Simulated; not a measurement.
Here is the system:

LaTiHO2:
```
CELL_PARAMETERS angstrom
      3.97131     0.00000     0.00000
      0.00000     3.97131     0.00000
      0.00000     0.00000     3.62911
ATOMIC_POSITIONS crystal
  La 0.50000 0.50000 0.50000
  Ti 0.00000 0.00000 0.00000
  O  0.50000 0.00000 0.00000
  O  0.00000 0.50000 0.00000
  H  0.00000 0.00000 0.50000
```

This is the PBEsol-relaxed structure.

**Question.** All from PBEsol in a plane-wave PAW code, unless another level is named. Give the electronic character.

**Answer.** metallic (no gap).

**Question.** What about the formation energy from the elements (no fitted shifts)?

**Answer.** -2.30 eV/atom.

**Question.** What about the density of states at the Fermi level?

**Answer.** 0.68 states/eV per atom (mean over ±0.08 eV).

**Question.** Predict the gap with spin–orbit coupling.

**Answer.** none (metallic).

Space group P4/mmm. The start of the workflow was typed in or built on a structure type; neither database checked (COD, Materials Project) lists it. Its standing as an ambient phase is unchecked. The cell was relaxed with PBEsol under the symmetry of its start; its stability against distortions is not shown here. The workflow began spin-polarised and lost its moments. The compound may be a true metal, but semilocal functionals without U, or a wrong spin order, can also close a gap. The references are the lowest solids computed at this level, not always the standard phases (solids in place of the gases). Spin–orbit coupling is left out wherever it is not named.

Potentials: the earlier of the program's two PAW sets. The files were generated under PBE; for other functionals the program regenerates the frozen cores, and for LDA and PBEsol the local potential too.
